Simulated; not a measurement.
Input file for the program:

Input:
```yaml
crystal:
  lattice:
    - [1.6686876384, 0.9634172572, 7.9762412612]
    - [-1.6686876384, 0.9634172572, 7.9762412612]
    - [0.0, -1.9268345145, 7.9762412612]
  atoms:
    - { symbol: Lu, position: [0.0, 0.0, 0.0] }
    - { symbol: Lu, position: [0.7779118311, 0.7779118311, 0.7779118311] }
    - { symbol: Lu, position: [0.2220881689, 0.2220881689, 0.2220881689] }
kpoints:
  mp_grid: { grid: [14, 14, 14] }
basis: { xc_grid: 2 }
hamiltonian:
  xc: lda
  pseudopotentials: { kind: paw }
scf:
  occupations: { method: gaussian, width: 0.1 }
relax:
  f_tol: 0.01
  max_steps: 60
  cell: { stress_tol: 0.008 }
output: { eigenvalues: true }
```

Output (shortened):

```
basis.fft_grid_basis auto: the FFT boxes are laid along the combinations [[1, 0, -1], [0, 1, -1], [0, 0, 1]] of the cell's own vectors, 3.337, 3.337 and 8.206 …
Pseudopotential: Lu, paw, valence charge 25
Functional definition: SPW92
Crystal: 3 atoms, lattice volume = 76.938 Å³
Basis set: ecut = 420 eV, 1539 PW (Γ), FFT grids on a1−a3, a2−a3, a3, exchange–correlation on 48×48×120 points (8 copies of the dense FFT grid, shifted against one another)
Bands: 45, of which v1, the nominal top of the filled ones, is band 38 counted from 1 (37 counted from 0)
Symmetry: 12 space group operations
Space group: R-3m (ITA 166), of the structure as read, at distance tolerance 4.3e-5 Å
k-points: 288 of 2744
SCF iter   1: F=—  HF=-43479.001866 eV  |F-HF|=—  |Δ(HF+E_count)|=         —  Δρ=4.39e-3  dr2=1.18e-2  ethr=1.77e-3  ⟨swp⟩=6.4  Hψ=52678  notcnv=0
preconditioner: auto → Kerker (q_TF=auto, 2.717 Å⁻¹)
SCF iter   2: F=—  HF=-43478.994347 eV  |F-HF|=—  |Δ(HF+E_count)|=   7.52e-3  Δρ=3.06e-3  dr2=4.70e-3  ethr=1.57e-5  ⟨swp⟩=3.0  Hψ=31922  notcnv=0  defer=101
SCF iter   3: F=—  HF=-43478.993458 eV  |F-HF|=—  |Δ(HF+E_count)|=   8.89e-4  Δρ=1.73e-3  dr2=1.43e-3  ethr=6.27e-6  ⟨swp⟩=3.9  Hψ=31796  notcnv=0  defer=101
SCF iter   4: F=—  HF=-43478.993261 eV  |F-HF|=—  |Δ(HF+E_count)|=   1.97e-4  Δρ=5.30e-4  dr2=2.82e-4  ethr=1.91e-6  ⟨swp⟩=2.0  Hψ=20315  notcnv=0  defer=101
SCF iter   5: F=—  HF=-43478.993285 eV  |F-HF|=—  |Δ(HF+E_count)|=   2.43e-5  Δρ=1.74e-4  dr2=2.49e-5  ethr=3.75e-7  ⟨swp⟩=3.5  Hψ=32447  notcnv=0  defer=101
SCF iter   6: F=—  HF=-43478.993259 eV  |F-HF|=—  |Δ(HF+E_count)|=   2.57e-5  Δρ=7.73e-5  dr2=4.62e-6  ethr=3.32e-8  ⟨swp⟩=3.0  Hψ=29834  notcnv=0  defer=101
SCF iter   7: F=—  HF=-43478.993252 eV  |F-HF|=—  |Δ(HF+E_count)|=   7.61e-6  Δρ=5.03e-5  dr2=1.47e-6  ethr=6.16e-9  ⟨swp⟩=3.0  Hψ=31107  notcnv=0  defer=101
SCF iter   8: F=—  HF=-43478.993251 eV  |F-HF|=—  |Δ(HF+E_count)|=   9.48e-7  Δρ=1.17e-5  dr2=4.98e-8  ethr=1.33e-10  ⟨swp⟩=12.2  Hψ=108811  notcnv=0
SCF iter  10: F=-43478.993251 eV  HF=-43478.993251 eV  |F-HF|=1.92e-9  |Δ(HF+E_count)|=   7.26e-8  Δρ=2.58e-6  dr2=2.56e-9  ethr=1.61e-11  ⟨swp⟩=8.0  Hψ=75961  notcnv=0
SCF 1 converged in 10 iterations: F = -43478.993251 eV  dr2 = 2.56e-9
relax step   1: F+E_penalty+E_count = -43478.99325074 eV  Δ(F+E_penalty+E_count) = +0.000e0 eV  max|allowed force component| = 6.662e-3 eV/Å  Δτ_max = 0.0000 Å  P = -0.013 GPa  Ω = 76.938 Å³  (10 SCF iters, dr2 threshold 1.00e-7 eV, accepted)
Crystal: 3 atoms, lattice volume = 76.914 Å³
iter 1 solved again at ethr=6.93e-7 eV; its pass at ethr=3.10e-3 eV (dr2=5.20e-4 eV) is discarded
SCF iter   1: F=—  HF=-43478.993308 eV  |F-HF|=—  |Δ(HF+E_count)|=         —  Δρ=2.36e-4  dr2=5.15e-4  ethr=6.93e-7  ⟨swp⟩=2.0  Hψ=63141  notcnv=0
preconditioner: auto → Kerker (q_TF=auto, 2.717 Å⁻¹)
SCF iter   2: F=—  HF=-43478.993279 eV  |F-HF|=—  |Δ(HF+E_count)|=   2.85e-5  Δρ=1.15e-4  dr2=1.18e-4  ethr=6.86e-7  ⟨swp⟩=1.0  Hψ=12960  notcnv=0
SCF iter   3: F=—  HF=-43478.993274 eV  |F-HF|=—  |Δ(HF+E_count)|=   5.96e-6  Δρ=3.26e-5  dr2=7.94e-7  ethr=1.57e-7  ⟨swp⟩=2.2  Hψ=20526  notcnv=0
SCF iter   4: F=—  HF=-43478.993273 eV  |F-HF|=—  |Δ(HF+E_count)|=   6.78e-7  Δρ=2.65e-5  dr2=1.28e-6  ethr=1.06e-9  ⟨swp⟩=3.7  Hψ=35462  notcnv=0
SCF iter   5: F=—  HF=-43478.993273 eV  |F-HF|=—  |Δ(HF+E_count)|=   1.99e-7  Δρ=9.02e-6  dr2=5.58e-7  ethr=1.06e-9  ⟨swp⟩=2.0  Hψ=21151  notcnv=0
SCF iter   6: F=—  HF=-43478.993273 eV  |F-HF|=—  |Δ(HF+E_count)|=   5.07e-8  Δρ=3.66e-6  dr2=7.34e-8  ethr=7.44e-10  ⟨swp⟩=2.5  Hψ=18992  notcnv=0
SCF iter   7: F=—  HF=-43478.993273 eV  |F-HF|=—  |Δ(HF+E_count)|=   3.08e-9  Δρ=2.78e-6  dr2=1.15e-8  ethr=9.79e-11  ⟨swp⟩=2.4  Hψ=25999  notcnv=0
SCF iter   8: F=-43478.993273 eV  HF=-43478.993273 eV  |F-HF|=9.90e-10  |Δ(HF+E_count)|=   6.96e-9  Δρ=1.49e-6  dr2=1.56e-9  ethr=1.49e-11  ⟨swp⟩=7.6  Hψ=75303  notcnv=0
SCF 2 converged in 8 iterations: F = -43478.993273 eV  dr2 = 1.56e-9
relax step   2: F+E_penalty+E_count = -43478.99327258 eV  Δ(F+E_penalty+E_count) = -2.184e-5 eV  max|allowed force component| = 5.396e-3 eV/Å  Δτ_max = 0.0016 Å  P = +0.008 GPa  Ω = 76.914 Å³  energy of the carried Pulay correction = +6.441e-6 eV  (8 SCF …
Crystal: 3 atoms, lattice volume = 76.923 Å³
iter 1 solved again at ethr=1.19e-7 eV; its pass at ethr=3.10e-3 eV (dr2=8.96e-5 eV) is discarded
SCF iter   1: F=—  HF=-43478.993282 eV  |F-HF|=—  |Δ(HF+E_count)|=         —  Δρ=9.66e-5  dr2=8.83e-5  ethr=1.19e-7  ⟨swp⟩=1.7  Hψ=55555  notcnv=0
preconditioner: auto → Kerker (q_TF=auto, 2.717 Å⁻¹)
SCF iter   2: F=—  HF=-43478.993276 eV  |F-HF|=—  |Δ(HF+E_count)|=   5.18e-6  Δρ=4.89e-5  dr2=1.95e-5  ethr=1.18e-7  ⟨swp⟩=1.9  Hψ=17441  notcnv=0
SCF iter   3: F=—  HF=-43478.993277 eV  |F-HF|=—  |Δ(HF+E_count)|=   6.77e-7  Δρ=5.00e-5  dr2=2.21e-6  ethr=2.60e-8  ⟨swp⟩=3.0  Hψ=29204  notcnv=0
SCF iter   4: F=—  HF=-43478.993274 eV  |F-HF|=—  |Δ(HF+E_count)|=   2.66e-6  Δρ=1.17e-5  dr2=1.96e-7  ethr=2.95e-9  ⟨swp⟩=3.1  Hψ=30787  notcnv=0
SCF iter   5: F=—  HF=-43478.993274 eV  |F-HF|=—  |Δ(HF+E_count)|=   5.02e-8  Δρ=5.46e-6  dr2=5.80e-8  ethr=2.61e-10  ⟨swp⟩=3.4  Hψ=33873  notcnv=0
SCF iter   6: F=—  HF=-43478.993274 eV  |F-HF|=—  |Δ(HF+E_count)|=   1.05e-8  Δρ=6.28e-6  dr2=2.55e-8  ethr=7.73e-11  ⟨swp⟩=3.0  Hψ=30169  notcnv=0
SCF iter   7: F=—  HF=-43478.993274 eV  |F-HF|=—  |Δ(HF+E_count)|=   3.48e-8  Δρ=1.19e-6  dr2=2.21e-9  ethr=3.41e-11  ⟨swp⟩=3.0  Hψ=31321  notcnv=0
SCF iter   8: F=—  HF=-43478.993274 eV  |F-HF|=—  |Δ(HF+E_count)|=   1.43e-9  Δρ=5.27e-7  dr2=2.86e-10  ethr=2.94e-12  ⟨swp⟩=3.2  Hψ=29021  notcnv=0
SCF iter   9: F=-43478.993274 eV  HF=-43478.993274 eV  |F-HF|=1.46e-11  |Δ(HF+E_count)|=  3.20e-10  Δρ=1.64e-7  dr2=2.81e-11  ethr=1.00e-12  ⟨swp⟩=7.8  Hψ=80448  notcnv=0
SCF 3 converged in 9 iterations: F = -43478.993274 eV  dr2 = 2.81e-11
relax step   3: F+E_penalty+E_count = -43478.99327427 eV  Δ(F+E_penalty+E_count) = -1.690e-6 eV  max|allowed force component| = 1.149e-4 eV/Å  Δτ_max = 0.0007 Å  P = +0.001 GPa  Ω = 76.923 Å³  energy of the carried Pulay correction = +4.054e-6 eV  (9 SCF …
Crystal: 3 atoms, lattice volume = 76.923 Å³
iter 1 solved again at ethr=1.49e-8 eV; its pass at ethr=3.10e-3 eV (dr2=1.12e-5 eV) is discarded
SCF iter   1: F=—  HF=-43478.993272 eV  |F-HF|=—  |Δ(HF+E_count)|=         —  Δρ=6.56e-7  dr2=1.16e-10  ethr=1.49e-8  ⟨swp⟩=6.7  Hψ=127616  notcnv=0
preconditioner: auto → Kerker (q_TF=auto, 2.717 Å⁻¹)
SCF iter   2: F=—  HF=-43478.993272 eV  |F-HF|=—  |Δ(HF+E_count)|=   1.92e-7  Δρ=4.22e-7  dr2=5.98e-11  ethr=1.55e-13 (applied; sched 1.00e-12)  ⟨swp⟩=6.1  Hψ=59906  notcnv=0
SCF iter   3: F=—  HF=-43478.993272 eV  |F-HF|=—  |Δ(HF+E_count)|=  1.31e-10  Δρ=2.36e-7  dr2=1.20e-11  ethr=7.97e-14 (applied; sched 1.00e-12)  ⟨swp⟩=3.5  Hψ=34663  notcnv=0
SCF iter   4: F=—  HF=-43478.993272 eV  |F-HF|=—  |Δ(HF+E_count)|=  1.46e-11  Δρ=1.24e-7  dr2=4.53e-12  ethr=1.60e-14 (applied; sched 1.00e-12)  ⟨swp⟩=2.4  Hψ=23152  notcnv=0
SCF iter   5: F=-43478.993272 eV  HF=-43478.993272 eV  |F-HF|=0.00e0  |Δ(HF+E_count)|=  1.46e-11  Δρ=2.11e-8  dr2=3.99e-13  ethr=1.00e-12  ⟨swp⟩=7.2  Hψ=100381  notcnv=0
SCF 4 converged in 5 iterations: F = -43478.993272 eV  dr2 = 3.99e-13
relax step   4: F+E_penalty+E_count = -43478.99327218 eV  Δ(F+E_penalty+E_count) = +2.090e-6 eV  max|allowed force component| = 1.112e-4 eV/Å  Δτ_max = 0.0000 Å  P = +0.001 GPa  Ω = 76.923 Å³  stress off target by 1.62e-3 GPa  SCF on the basis re-selected at …
basis re-selected at this cell: Δ(F+E_penalty+E_count) = +2.090e-6 eV, ΔP =  0.000 GPa vs the last step
the relaxation is at rest under the 12 symmetry operations that the run kept from its start: a minimum is not shown …
SCF converged after 5 iterations
Stability not checked: this state was not tested for a lower state beside it, because too few of the mixer's solves of this state at the end of the SCF gave a …
Free energy (F): -43478.993272 eV
Harris-Foulkes:  -43478.993272 eV  (|F-HF|=0.00e0)
Internal energy: -43478.976041 eV  (E = F + TS)
E sigma→0 (E₀):  -43478.984657 eV
Entropy (-TS):   -0.017231 eV (-5.744 meV/atom)
Fermi energy:    15.519838 eV
--- Per-component energies (eV) ---
  E_band       = 134.151295
  E_kinetic    = 1264.593988
  E_local      = -19316.548419  (includes V_loc(G=0)·N_el)
  E_nonlocal   = 1765.141883
  E_hartree    = 8083.829924
  E_xc         = -650.538064
  E_vxc        = -775.479771  (∫ρ·V_xc dr)
  E_paw        = -21411.464491  (= ΣΔE_a)
  E_vpaw       = 1028.783722  (= ΣTr[D̂ρ^β])
  E_aug_tail   = 0.000083  (compensation charges beyond the density's cutoff)
  E_ewald      = -13220.946849
  E_core_change = 6.955905  (= ΣΔE_core)
  E_smearing   = -0.017231  (= −TS)
  E_closure    =  0.000000  (closes the sum)
  Σ components = -43478.993272   (vs F -43478.993272, Δ=0.00e0)
  [band-id]    e_kinetic+e_local+e_nonlocal+2·e_hartree+e_vxc+e_vpaw+e_augmentation_tail = 134.151334   (vs E_band 134.151295, Δ=3.94e-5)
--- Forces (eV/Å), atoms counted from 1 ---
  atom   1  Lu     0.00000000     0.00000000     0.00000000
  atom   2  Lu     0.00000000     0.00000000    -0.00011122
  atom   3  Lu     0.00000000     0.00000000     0.00011122
  max |Σ_I F_I| component: 0.0 eV/Å
--- Stress (GPa, compression-positive) ---
        0.001619       0.000000       0.000000
        0.000000       0.001619       0.000000
        0.000000       0.000000      -0.000364
  P = ⅓ Tr σ = 0.0010 GPa (0.010 kbar)
--- Band table (eV; the first three rows and the last of 288) ---
  k-point 0: bands = ["-40.4083", "-40.3653", "-40.3510", "-11.3512", "-11.3491", "-10.8606", "-10.8606", "-10.8378", "-10.8378", "-10.7585", "-10.7585", "-10.7338", "9.1436", "10.6608", "10.6906", "10.7038", "10.7113", "10.7224", "10.7224", "10.7338", …
  k-point 1: bands = ["-40.4061", "-40.3641", "-40.3497", "-11.3616", "-11.3299", "-10.8859", "-10.8684", "-10.8579", "-10.8453", "-10.7880", "-10.7623", "-10.7394", "9.2889", "10.6642", "10.6931", "10.7072", "10.7139", "10.7211", "10.7236", "10.7312", …
  k-point 2: bands = ["-40.4000", "-40.3606", "-40.3461", "-11.3619", "-11.3104", "-10.9561", "-10.9093", "-10.8900", "-10.8689", "-10.8659", "-10.7736", "-10.7553", "9.7094", "10.6738", "10.6995", "10.7132", "10.7193", "10.7222", "10.7268", "10.7286", …
  k-point 287: bands = ["-40.4007", "-40.3817", "-40.3422", "-11.5410", "-10.9534", "-10.9411", "-10.8794", "-10.8794", "-10.7988", "-10.7988", "-10.7786", "-10.7786", "10.0145", "10.0417", "10.6629", "10.6848", "10.7004", "10.7194", "10.7194", "10.7324", …
--- Relaxed structure (3 steps of the walk, 3 accepted, 1 SCFs on fresh bases) ---
  F+E_penalty+E_count = -43478.99327218 eV   max|allowed force component| = 1.112e-4 eV/Å   (the final SCF, on the basis selected at the relaxed cell)
  cell:  # Å, volume = 76.9227 Å³
    - [1.6691221702519494, 0.9636681342886809, 7.970542708637383]
    - [-1.6691221702519494, 0.9636681342886809, 7.970542708637383]
    - [0.0, -1.9273362686273248, 7.970542708631342]
  atoms:
    - { symbol: Lu, position: [0.0, 0.0, 0.0] }
    - { symbol: Lu, position: [0.7779503333680353, 0.7779503333680353, 0.7779503333680352] }
    - { symbol: Lu, position: [0.22204966663196468, 0.22204966663196468, 0.22204966663196465] }
```

Cost: around 6 core-minutes (rough) on shared cores.

The first step of the workflow began from a Materials Project structure, measured or hypothetical; the Crystallography Open Database copy checked does not list it. It is not the phase usual at ambient conditions (space group No. 194). Symmetry was held in the LDA relaxation; whether a distortion lowers the energy is not shown. Scalar-relativistic: spin–orbit coupling is off unless named, which matters more the heavier the elements.

Potentials: the later of the program's two PAW sets.

The program is a plane-wave DFT code.
